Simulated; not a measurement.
V2O3:
```xyz
10
Lattice="2.3876 1.3785 4.7450 -2.3876 1.3785 4.7450 0.0000 -2.7570 4.7450" Properties=species:S:1:pos:R:3 pbc="T T T"
V      0.0000     0.0000     2.2819
V      0.0000     0.0000    11.9532
V      0.0000     0.0000     4.8357
V      0.0000     0.0000     9.3994
O      0.7776    -1.4103     8.3038
O     -0.7776     1.4103     5.9313
O      1.6101    -0.0318     5.9313
O     -1.6101     0.0318     8.3038
O     -0.8325    -1.3785     5.9313
O      0.8325     1.3785     8.3038
```
The run started spin-polarised and ended ferromagnetic.

Relaxed with PBEsol.

Q: Which orbitals make up the states near the Fermi level at the PBEsol level (PAW)?

A: Within 0.5 eV of the Fermi level: V 3d 88 %, O 2p 10 %. Projections are on Löwdin-orthogonalised atomic valence shells; empty p or d shells of many metals are not among them.

Q: Tabulate the density of states.

A: States/eV per cell of 10 atoms, in 0.25 eV bins, energy from the Fermi level.

| E (eV) | total | V 3d | O 2p | O 2s |
|---|---|---|---|---|
| -7.85 | 8.94 | 1.79 | 6.47 | 0.06 |
| -7.60 | 8.75 | 1.67 | 6.47 | 0.07 |
| -7.35 | 8.35 | 1.66 | 6.26 | 0.06 |
| -7.10 | 8.17 | 1.71 | 6.11 | 0.05 |
| -6.85 | 7.85 | 1.82 | 5.74 | 0.05 |
| -6.60 | 10.04 | 2.35 | 7.36 | 0.06 |
| -6.35 | 10.42 | 2.34 | 7.78 | 0.06 |
| -6.10 | 7.53 | 1.52 | 5.77 | 0.05 |
| -5.85 | 7.21 | 1.24 | 5.70 | 0.06 |
| -5.60 | 7.05 | 1.08 | 5.70 | 0.06 |
| -5.35 | 7.91 | 1.19 | 6.48 | 0.05 |
| -5.10 | 7.91 | 1.02 | 6.65 | 0.04 |
| -4.85 | 6.32 | 0.74 | 5.39 | 0.04 |
| -4.60 | 6.96 | 0.77 | 5.99 | 0.05 |
| -4.35 | 7.51 | 0.82 | 6.52 | 0.05 |
| -4.10 | 6.28 | 0.63 | 5.53 | 0.03 |
| -3.85 | 9.00 | 0.71 | 8.14 | 0.02 |
| -3.60 | 1.31 | 0.07 | 1.22 | 0.00 |
| -3.35 | 0.13 | 0.00 | 0.13 | 0.00 |
| -3.10 | 0.00 | 0.00 | 0.00 | 0.00 |
| -2.85 | 0.00 | 0.00 | 0.00 | 0.00 |
| -2.60 | 0.00 | 0.00 | 0.00 | 0.00 |
| -2.35 | 0.00 | 0.00 | 0.00 | 0.00 |
| -2.10 | 0.00 | 0.00 | 0.00 | 0.00 |
| -1.85 | 0.08 | 0.08 | 0.00 | 0.00 |
| -1.60 | 3.04 | 2.75 | 0.25 | 0.01 |
| -1.35 | 2.47 | 2.17 | 0.26 | 0.01 |
| -1.10 | 1.77 | 1.57 | 0.17 | 0.01 |
| -0.85 | 7.23 | 6.44 | 0.68 | 0.02 |
| -0.60 | 8.44 | 7.40 | 0.91 | 0.02 |
| -0.35 | 5.67 | 4.89 | 0.69 | 0.02 |
| -0.10 | 3.46 | 3.06 | 0.34 | 0.02 |
| 0.15 | 2.91 | 2.58 | 0.27 | 0.01 |
| 0.40 | 12.47 | 11.08 | 1.20 | 0.05 |
| 0.65 | 11.46 | 10.00 | 1.28 | 0.05 |
| 0.90 | 6.32 | 5.53 | 0.68 | 0.04 |
| 1.15 | 5.34 | 4.80 | 0.46 | 0.03 |
| 1.40 | 5.91 | 5.25 | 0.55 | 0.04 |
| 1.65 | 9.56 | 8.49 | 0.91 | 0.05 |
| 1.90 | 10.19 | 8.74 | 1.04 | 0.27 |
| 2.15 | 7.01 | 5.65 | 0.91 | 0.31 |
| 2.40 | 4.80 | 3.57 | 0.79 | 0.31 |
| 2.65 | 7.94 | 6.05 | 1.20 | 0.49 |
| 2.90 | 7.14 | 5.30 | 1.29 | 0.39 |
| 3.15 | 7.35 | 5.27 | 1.51 | 0.38 |
| 3.40 | 6.54 | 4.57 | 1.55 | 0.25 |
| 3.65 | 7.92 | 5.42 | 2.09 | 0.23 |
| 3.90 | 5.40 | 3.67 | 1.49 | 0.12 |
| 4.15 | 5.47 | 3.71 | 1.55 | 0.08 |
| 4.40 | 2.47 | 1.68 | 0.70 | 0.03 |
| 4.65 | 1.63 | 1.08 | 0.47 | 0.02 |

Space group R-3c (corundum). Symmetry was held in the PBEsol relaxation. Spin order of the final state: ferromagnetic, chosen from 5 collinear starts compared on coarse meshes (ties went to the first, and starts can fall back to one state), not a proven ground state. No Hubbard U is applied. The compound may be a true metal, but semilocal functionals without U, or a wrong spin order, can also close a gap.

Potentials: the earlier of the program's two PAW sets. The files were generated under PBE; for other functionals the program regenerates the frozen cores, and for LDA and PBEsol the local potential too.
